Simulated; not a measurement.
A starting guess for WC:

```xyz
2
Lattice="0.0000 2.3700 2.3700 2.3700 0.0000 2.3700 2.3700 2.3700 0.0000" Properties=species:S:1:pos:R:3 pbc="T T T"
W      0.0000     0.0000     0.0000
C      1.1850     1.1850     1.1850
```

Problem. What pressure does r²SCAN in a plane-wave PAW code find here?

Solution. -10.1 GPa.

Problem. Cell and atoms are relaxed under the start's symmetry. What changes?

Solution. The volume shrinks by 3.9 % and the energy changes by -17 meV/atom; space group F-43m. Structure at the end of this first relaxation, on a coarse k-mesh:
```xyz
2
Lattice="0.0000 2.3391 2.3391 2.3391 0.0000 2.3391 2.3391 2.3391 0.0000" Properties=species:S:1:pos:R:3 pbc="T T T"
W      0.0000     0.0000     0.0000
C      1.1696     1.1696     1.1696
```

The start of the workflow was typed in or built on a structure type; neither database checked (COD, Materials Project) lists it. It is not the phase usual at ambient conditions (space group No. 187). The cell was relaxed with r²SCAN under the symmetry of its start; whether a distortion lowers the energy is not shown. No spin polarisation was allowed. Its formation energy is positive at this level, so the cell may be metastable or incomplete. Spin–orbit coupling is left out wherever it is not named.

Potentials: the later of the program's two PAW sets.
